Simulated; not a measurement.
Mg2SO, ordered on the zincblende lattice (P-4m2) with 4 atoms a cell, relaxed with r2SCAN, was run under altered settings. All numbers are computed, without spin polarisation but where a row says otherwise.

```xyz
4
Lattice="3.6749 0.0000 0.0000 0.0000 3.6749 0.0000 0.0000 0.0000 4.8840" Properties=species:S:1:pos:R:3 pbc="T T T"
O     0.0000    0.0000    0.0000
Mg    0.0000    1.8374    3.9624
S     1.8374    1.8374    2.4420
Mg    1.8374    0.0000    0.9215
```

The base run's other keys:
```yaml
kpoints:
  mp_grid: { grid: [6, 6, 4] }
hamiltonian:
  xc: pbesol
scf:
  occupations: { method: fixed }
  n_extra_bands: 5
```

It takes 7 iterations with 1281 plane waves at 420 eV and 30 k points, and leaves a mean stress of -0.07 GPa. The gap over this mesh is 1.510 eV. It ran on 4 threads of Arm Neoverse V1, with other jobs on the host.

Outcomes, with energy and stress as changes against the base:
```tsv
setting	outcome	ΔF (meV/atom)	Δ mean stress (GPa)	gap on the mesh (eV)	iterations	wall time
scf.n_extra_bands: 1	converged	0.0	0.00	1.510	7	1.1 s
scf.occupations: gaussian 0.001	converged	0.0	0.00	1.510	7	1.3 s
scf.eigensolver.kind: dense	cut off	–	–	–	5	65 s
crystal.symmetry.detect: false	converged	0.0	0.00	1.510	7	2.5 s
scf.mixing.beta: 0.05	converged	0.0	0.00	1.510	8	1.2 s
scf.occupations: methfessel_paxton 0.2	converged	0.0	0.00	1.510	7	1.1 s
scf.occupations: cold 0.001	converged	0.0	0.00	1.510	7	1.2 s
accuracy: high	converged	0.0	0.00	1.510	9	1.4 s
kpoints.mp_grid.grid: [2, 2, 2]	converged	+131	+1.46	1.371	7	0.42 s
scf.occupations: tetrahedron	converged, warned	0.0	–	1.510	7	1.2 s
scf.occupations: methfessel_paxton 0.05	converged	0.0	0.00	1.510	7	1.2 s
kpoints.mp_grid.shift: [0.5, 0.5, 0.5]	converged	-0.4	-0.01	2.465	7	0.68 s
scf.occupations: gaussian 0.5	converged	-0.1	0.00	1.512	7	1.2 s
magnetization.initial_magnetization: 2.0	refused	–	–	–	–	0.08 s
```
A dash marks a value that wasn't obtained or can't be compared. «Cut off» means the job's short time limit, which needn't be the setting's fault. Stress is positive in compression. The base took 1.2 s.

- scf.eigensolver.kind: dense. The run had no result when its short time limit came, after 5 iterations (the base needs 7). Error: SIGTERM received: cancelled by the caller after 5 completed SCF iterations
- kpoints.mp_grid.grid: [2, 2, 2]. The free energy moves by +131 meV an atom, the mean stress by +1.46 GPa and the gap on the mesh by -0.138 eV (to 1.371). The mesh is too coarse.
- scf.occupations: tetrahedron. Warned: band table not solved further, tetrahedron derivatives may miss energy slope.
- kpoints.mp_grid.shift: [0.5, 0.5, 0.5]. The free energy moves by -0.4 meV an atom, the mean stress by -0.01 GPa and the gap on the mesh by +0.955 eV (to 2.465). The gap changes mostly because other points are sampled; a mesh that misses a band edge overestimates it.
- magnetization.initial_magnetization: 2.0. The program doesn't start. Error: inconsistent input (scf.occupations.method, magnetization): a σ = 0 step fill (method: fixed, or a smearing width below the step floor) with no hard lock on the total moment puts the same N_el/2 bands in each spin channel, which gives a total moment of zero, but the starting moments sum to +2.0000 μB […]

Within 1 meV an atom, 0.1 GPa and 0.005 eV of the base stay: scf.n_extra_bands: 1; scf.occupations: gaussian 0.001; crystal.symmetry.detect: false; scf.mixing.beta: 0.05; scf.occupations: methfessel_paxton 0.2; scf.occupations: cold 0.001; accuracy: high; scf.occupations: tetrahedron; scf.occupations: methfessel_paxton 0.05; scf.occupations: gaussian 0.5.
